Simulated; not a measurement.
Si:
```cif
data_Si4
_chemical_formula_sum 'Si4'
_space_group_name_H-M_alt 'P 1'
_space_group_IT_number 1
_cell_length_a 3.82521
_cell_length_b 3.82521
_cell_length_c 6.32354
_cell_angle_alpha 90.000
_cell_angle_beta 90.000
_cell_angle_gamma 120.000
loop_
_space_group_symop_operation_xyz
  'x, y, z'
loop_
_atom_site_label
_atom_site_type_symbol
_atom_site_fract_x
_atom_site_fract_y
_atom_site_fract_z
_atom_site_occupancy
Si1 Si 0.33333 0.66667 0.06298 1
Si2 Si 0.66667 0.33333 0.93702 1
Si3 Si 0.66667 0.33333 0.56298 1
Si4 Si 0.33333 0.66667 0.43702 1
```

Relaxed with PBEsol.

Question: Which orbitals make up the states near the band edges in DFT-PBEsol with PAW potentials?

Answer: Top 1 eV of the valence band: Si 3p 97 %. Bottom 1 eV of the conduction band: Si 3p 54 %, Si 3s 30 %, outside the projected shells 16 %. Projections are on Löwdin-orthogonalised atomic valence shells; empty p or d shells of many metals are not among them.

Question: Tabulate the density of states.

Answer: States/eV per cell of 4 atoms, in 0.25 eV bins, energy from the valence-band maximum.

| E (eV) | total | Si 3p | Si 3s |
|---|---|---|---|
| -7.85 | 0.25 | 0.10 | 0.15 |
| -7.60 | 1.45 | 0.66 | 0.79 |
| -7.35 | 1.66 | 0.82 | 0.83 |
| -7.10 | 1.43 | 0.76 | 0.66 |
| -6.85 | 1.36 | 0.76 | 0.60 |
| -6.60 | 1.09 | 0.60 | 0.48 |
| -6.35 | 1.12 | 0.61 | 0.49 |
| -6.10 | 1.15 | 0.64 | 0.50 |
| -5.85 | 0.97 | 0.55 | 0.42 |
| -5.60 | 0.78 | 0.45 | 0.33 |
| -5.35 | 0.70 | 0.41 | 0.28 |
| -5.10 | 0.85 | 0.60 | 0.25 |
| -4.85 | 1.36 | 1.13 | 0.22 |
| -4.60 | 1.74 | 1.53 | 0.20 |
| -4.35 | 1.44 | 1.22 | 0.21 |
| -4.10 | 1.69 | 1.48 | 0.20 |
| -3.85 | 2.02 | 1.80 | 0.20 |
| -3.60 | 2.03 | 1.82 | 0.19 |
| -3.35 | 2.25 | 2.05 | 0.18 |
| -3.10 | 2.41 | 2.23 | 0.16 |
| -2.85 | 2.69 | 2.51 | 0.15 |
| -2.60 | 3.08 | 2.90 | 0.15 |
| -2.35 | 2.67 | 2.52 | 0.12 |
| -2.10 | 3.76 | 3.61 | 0.11 |
| -1.85 | 2.42 | 2.33 | 0.06 |
| -1.60 | 1.99 | 1.92 | 0.04 |
| -1.35 | 1.36 | 1.31 | 0.03 |
| -1.10 | 0.93 | 0.89 | 0.02 |
| -0.85 | 0.67 | 0.64 | 0.01 |
| -0.60 | 0.42 | 0.40 | 0.00 |
| -0.35 | 0.21 | 0.20 | 0.00 |
| -0.10 | 0.06 | 0.06 | 0.00 |
| 0.15 | 0.00 | 0.00 | 0.00 |
| 0.40 | 0.09 | 0.04 | 0.03 |
| 0.65 | 0.63 | 0.32 | 0.21 |
| 0.90 | 1.17 | 0.62 | 0.36 |
| 1.15 | 1.60 | 0.90 | 0.45 |
| 1.40 | 2.38 | 1.36 | 0.63 |
| 1.65 | 2.62 | 1.55 | 0.63 |
| 1.90 | 2.02 | 1.16 | 0.49 |
| 2.15 | 2.51 | 1.50 | 0.49 |
| 2.40 | 3.27 | 2.11 | 0.52 |
| 2.65 | 2.54 | 1.70 | 0.35 |
| 2.90 | 3.28 | 2.13 | 0.45 |
| 3.15 | 2.92 | 1.88 | 0.38 |
| 3.40 | 3.14 | 2.04 | 0.35 |
| 3.65 | 2.65 | 1.66 | 0.34 |
| 3.90 | 2.10 | 1.28 | 0.26 |
| 4.15 | 2.63 | 1.59 | 0.30 |
| 4.40 | 2.94 | 1.71 | 0.35 |
| 4.65 | 2.45 | 1.34 | 0.25 |

Space group P6_3/mmc. The workflow started from a Materials Project entry (that database holds measured and hypothetical structures alike); the Crystallography Open Database copy checked does not list it. It is not the phase usual at ambient conditions (space group No. 227). The PBEsol relaxation kept the symmetry of its start; whether a distortion lowers the energy is not shown.

Potentials: the earlier of the program's two PAW sets. The files were generated under PBE; for other functionals the program regenerates the frozen cores, and for LDA and PBEsol the local potential too.
